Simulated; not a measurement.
Input file for the program:

Input:
```yaml
crystal:
  lattice:
    - [0.0, 2.56477, 2.56477]
    - [2.56477, 0.0, 2.56477]
    - [2.56477, 2.56477, 0.0]
  atoms:
    - { symbol: Li, position: [0.0, 0.0, 0.0] }
    - { symbol: Cl, position: [0.5, 0.5, 0.5] }
kpoints:
  mp_grid: { grid: [8, 8, 8] }
basis: { xc_grid: 2 }
hamiltonian:
  xc: pbesol
  pseudopotentials: { kind: paw }
scf:
  occupations: { method: gaussian, width: 0.05 }
relax:
  f_tol: 0.02
  max_steps: 150
  cell: {}
output: { eigenvalues: true }
```

Output (shortened):

```
Pseudopotential: Li, paw, valence charge 3
Pseudopotential: Cl, paw, valence charge 7
Functional definition: PBEsol
Crystal: 2 atoms, lattice volume = 33.742 Å³
Basis set: ecut = 420 eV, 645 PW (Γ), exchange–correlation on 50×50×50 points (8 copies of the dense FFT grid, shifted against one another)
Bands: 9, of which v1, the nominal top of the filled ones, is band 5 counted from 1 (4 counted from 0)
Symmetry: 48 space group operations
Space group: Fm-3m (ITA 225), of the structure as read, at distance tolerance 3.2e-5 Å
k-points: 29 of 512
SCF iter   1: F=—  HF=-1267.479019 eV  |F-HF|=—  |Δ(HF+E_count)|=         —  Δρ=3.78e-3  dr2=6.48e-3  ethr=1.77e-3  ⟨swp⟩=6.6  Hψ=1832  notcnv=0
preconditioner: auto → none
SCF iter   2: F=—  HF=-1267.476389 eV  |F-HF|=—  |Δ(HF+E_count)|=   2.63e-3  Δρ=1.16e-3  dr2=2.55e-4  ethr=6.48e-5  ⟨swp⟩=2.4  Hψ=621  notcnv=0
SCF iter   3: F=—  HF=-1267.476317 eV  |F-HF|=—  |Δ(HF+E_count)|=   7.15e-5  Δρ=3.94e-4  dr2=3.06e-5  ethr=2.55e-6  ⟨swp⟩=2.0  Hψ=290  notcnv=0
SCF iter   4: F=—  HF=-1267.476299 eV  |F-HF|=—  |Δ(HF+E_count)|=   1.83e-5  Δρ=3.70e-5  dr2=3.00e-7  ethr=3.06e-7  ⟨swp⟩=2.1  Hψ=302  notcnv=0
iter 5 did not close the SCF: its close was put off for the readings that it lacked (scf_convergence_deferred on its scf_iter line)
SCF iter   5: F=-1267.476299 eV  HF=-1267.476299 eV  |F-HF|=6.25e-10  |Δ(HF+E_count)|=   2.42e-7  Δρ=3.20e-6  dr2=1.61e-9  ethr=3.00e-9  ⟨swp⟩=2.5  Hψ=407  notcnv=0
SCF iter   6: F=-1267.476299 eV  HF=-1267.476299 eV  |F-HF|=2.27e-12  |Δ(HF+E_count)|=   1.27e-9  Δρ=3.26e-7  dr2=5.19e-11  ethr=1.61e-11  ⟨swp⟩=1.7  Hψ=779  notcnv=0
SCF 1 converged in 6 iterations: F = -1267.476299 eV  dr2 = 5.19e-11
relax step   1: F+E_penalty+E_count = -1267.47629898 eV  Δ(F+E_penalty+E_count) = +0.000e0 eV  max|allowed force component| = 0.0 eV/Å  Δτ_max = 0.0000 Å  P = -1.239 GPa  Ω = 33.742 Å³  (6 SCF iters, dr2 threshold 1.00e-7 eV, accepted)
Crystal: 2 atoms, lattice volume = 32.889 Å³
iter 1 solved again at ethr=1.45e-6 eV; its pass at ethr=3.10e-3 eV (dr2=1.45e-4 eV) is discarded
SCF iter   1: F=—  HF=-1267.480920 eV  |F-HF|=—  |Δ(HF+E_count)|=         —  Δρ=5.55e-4  dr2=1.46e-4  ethr=1.45e-6  ⟨swp⟩=2.1  Hψ=2137  notcnv=0
preconditioner: auto → none
SCF iter   2: F=—  HF=-1267.480837 eV  |F-HF|=—  |Δ(HF+E_count)|=   8.29e-5  Δρ=2.66e-4  dr2=2.56e-5  ethr=1.45e-6  ⟨swp⟩=2.0  Hψ=386  notcnv=0
SCF iter   3: F=—  HF=-1267.480827 eV  |F-HF|=—  |Δ(HF+E_count)|=   1.04e-5  Δρ=5.96e-5  dr2=1.46e-6  ethr=2.56e-7  ⟨swp⟩=2.0  Hψ=406  notcnv=0
SCF iter   4: F=-1267.480827 eV  HF=-1267.480827 eV  |F-HF|=1.06e-8  |Δ(HF+E_count)|=   4.22e-7  Δρ=9.02e-6  dr2=1.66e-8  ethr=2.00e-9  ⟨swp⟩=5.4  Hψ=1312  notcnv=0
SCF 2 converged in 4 iterations: F = -1267.480827 eV  dr2 = 1.66e-8
relax step   2: F+E_penalty+E_count = -1267.48082664 eV  Δ(F+E_penalty+E_count) = -4.528e-3 eV  max|allowed force component| = 0.0 eV/Å  Δτ_max = 0.0000 Å  P = -0.437 GPa  Ω = 32.889 Å³  energy of the carried Pulay correction = +1.506e-5 eV  (4 SCF iters, dr2 …
Crystal: 2 atoms, lattice volume = 32.443 Å³
Basis set: ecut = 420 eV, 609 PW (Γ), exchange–correlation on 50×50×50 points (8 copies of the dense FFT grid, shifted against one another)
iter 1 solved again at ethr=3.89e-7 eV; its pass at ethr=3.10e-3 eV (dr2=3.89e-5 eV) is discarded
SCF iter   1: F=—  HF=-1267.481444 eV  |F-HF|=—  |Δ(HF+E_count)|=         —  Δρ=2.95e-4  dr2=3.93e-5  ethr=3.89e-7  ⟨swp⟩=2.2  Hψ=2113  notcnv=0
preconditioner: auto → none
SCF iter   2: F=—  HF=-1267.481411 eV  |F-HF|=—  |Δ(HF+E_count)|=   3.28e-5  Δρ=1.43e-4  dr2=7.28e-6  ethr=3.89e-7  ⟨swp⟩=1.8  Hψ=357  notcnv=0
SCF iter   3: F=—  HF=-1267.481408 eV  |F-HF|=—  |Δ(HF+E_count)|=   2.78e-6  Δρ=3.16e-5  dr2=3.89e-7  ethr=7.28e-8  ⟨swp⟩=2.0  Hψ=406  notcnv=0
SCF iter   4: F=-1267.481408 eV  HF=-1267.481408 eV  |F-HF|=3.46e-9  |Δ(HF+E_count)|=   1.06e-7  Δρ=4.90e-6  dr2=5.00e-9  ethr=2.00e-9  ⟨swp⟩=5.0  Hψ=1289  notcnv=0
SCF 3 converged in 4 iterations: F = -1267.481408 eV  dr2 = 5.00e-9
relax step   3: F+E_penalty+E_count = -1267.48140824 eV  Δ(F+E_penalty+E_count) = -5.816e-4 eV  max|allowed force component| = 0.0 eV/Å  Δτ_max = 0.0000 Å  P = +0.030 GPa  Ω = 32.443 Å³  energy of the carried Pulay correction = +2.309e-5 eV  (4 SCF iters, dr2 …
Crystal: 2 atoms, lattice volume = 32.443 Å³
Basis set: ecut = 420 eV, 609 PW (Γ), exchange–correlation on 48×48×48 points (8 copies of the dense FFT grid, shifted against one another)
iter 1 solved again at ethr=6.22e-6 eV; its pass at ethr=3.10e-3 eV (dr2=6.22e-4 eV) is discarded
SCF iter   1: F=—  HF=-1267.481371 eV  |F-HF|=—  |Δ(HF+E_count)|=         —  Δρ=1.08e-5  dr2=1.44e-8  ethr=6.22e-6  ⟨swp⟩=1.7  Hψ=2344  notcnv=0
preconditioner: auto → none
SCF iter   2: F=—  HF=-1267.481384 eV  |F-HF|=—  |Δ(HF+E_count)|=   1.32e-5  Δρ=5.36e-6  dr2=3.74e-9  ethr=1.44e-10  ⟨swp⟩=3.1  Hψ=531  notcnv=0
SCF iter   3: F=—  HF=-1267.481384 eV  |F-HF|=—  |Δ(HF+E_count)|=   2.51e-9  Δρ=2.18e-6  dr2=5.55e-10  ethr=3.74e-11  ⟨swp⟩=2.4  Hψ=362  notcnv=0
SCF iter   4: F=—  HF=-1267.481384 eV  |F-HF|=—  |Δ(HF+E_count)|=   1.11e-9  Δρ=4.66e-7  dr2=8.12e-11  ethr=5.55e-12  ⟨swp⟩=2.8  Hψ=437  notcnv=0
SCF iter   5: F=-1267.481384 eV  HF=-1267.481384 eV  |F-HF|=1.14e-12  |Δ(HF+E_count)|=  2.27e-11  Δρ=1.26e-7  dr2=2.56e-12  ethr=1.00e-12  ⟨swp⟩=5.1  Hψ=904  notcnv=0
SCF 4 converged in 5 iterations: F = -1267.481384 eV  dr2 = 2.56e-12
relax step   4: F+E_penalty+E_count = -1267.48138372 eV  Δ(F+E_penalty+E_count) = +2.451e-5 eV  max|allowed force component| = 0.0 eV/Å  Δτ_max = 0.0000 Å  P = +0.031 GPa  Ω = 32.443 Å³  stress off target by 3.09e-2 GPa  SCF on the basis re-selected at this …
basis re-selected at this cell: Δ(F+E_penalty+E_count) = +2.451e-5 eV, ΔP = +0.001 GPa vs the last step
the relaxation is at rest under the 48 symmetry operations that the run kept from its start: a minimum is not shown …
SCF converged after 5 iterations
Stability not checked: this state was not tested for a lower state beside it, because too few of the mixer's solves of this state at the end of the SCF gave a …
Free energy (F): -1267.481384 eV
Harris-Foulkes:  -1267.481384 eV  (|F-HF|=1.14e-12)
Internal energy: -1267.481384 eV  (E = F + TS)
E sigma→0 (E₀):  -1267.481384 eV
Fermi energy:    5.178596 eV
--- Per-component energies (eV) ---
  E_band       = -99.627601
  E_kinetic    = 183.548823
  E_local      = -315.995321  (includes V_loc(G=0)·N_el)
  E_nonlocal   = -4.174454
  E_hartree    = 91.117727
  E_xc         = -117.277500
  E_vxc        = -136.080076  (∫ρ·V_xc dr)
  E_paw        = -661.524668  (= ΣΔE_a)
  E_vpaw       = -9.162116  (= ΣTr[D̂ρ^β])
  E_aug_tail   = 0.000104  (compensation charges beyond the density's cutoff)
  E_ewald      = -443.254528
  E_core_change = 0.078432  (= ΣΔE_core)
  E_smearing   =  0.000000  (= −TS)
  E_closure    = 0.000000  (closes the sum)
  Σ components = -1267.481384   (vs F -1267.481384, Δ=0.00e0)
  [band-id]    e_kinetic+e_local+e_nonlocal+2·e_hartree+e_vxc+e_vpaw+e_augmentation_tail = -99.627586   (vs E_band -99.627601, Δ=1.50e-5)
--- Forces (eV/Å), atoms counted from 1 ---
  atom   1  Li     0.00000000     0.00000000     0.00000000
  atom   2  Cl     0.00000000     0.00000000     0.00000000
  max |Σ_I F_I| component: 0.0 eV/Å
--- Stress (GPa, compression-positive) ---
        0.030929       0.000000       0.000000
        0.000000       0.030929       0.000000
        0.000000       0.000000       0.030929
  P = ⅓ Tr σ = 0.0309 GPa (0.309 kbar)
--- Band table (eV; the first three rows and the last of 29) ---
  k-point 0: bands = ["-40.7701", "-11.5353", "2.0009", "2.0009", "2.0009", "8.3558", "13.6739", "13.6739", "13.6739"]
  k-point 1: bands = ["-40.7696", "-11.4519", "1.4301", "1.9558", "1.9558", "8.8267", "12.9425", "13.6344", "13.6344"]
  k-point 2: bands = ["-40.7683", "-11.2384", "0.2938", "1.8533", "1.8533", "9.1643", "12.5400", "12.5400", "12.9349"]
  k-point 28: bands = ["-40.7653", "-10.6314", "-0.3126", "-0.3126", "0.8500", "11.5273", "12.0742", "12.3348", "12.3348"]
--- Relaxed structure (3 steps of the walk, 3 accepted, 1 SCFs on fresh bases) ---
  F+E_penalty+E_count = -1267.48138372 eV   max|allowed force component| = 0.0 eV/Å   (the final SCF, on the basis selected at the relaxed cell)
  cell:  # Å, volume = 32.4428 Å³
    - [0.0, 2.5314105497425152, 2.5314105497425152]
    - [2.5314105497425152, 0.0, 2.5314105497425152]
    - [2.5314105497425152, 2.5314105497425152, 0.0]
  atoms:
    - { symbol: Li, position: [0.0, 0.0, 0.0] }
    - { symbol: Cl, position: [0.5, 0.5, 0.5] }
```

Cost: roughly 6 core-seconds on shared cores.

The cell was relaxed with PBEsol under the symmetry of its start.

Potentials: the later of the program's two PAW sets.

The program is a plane-wave DFT code.
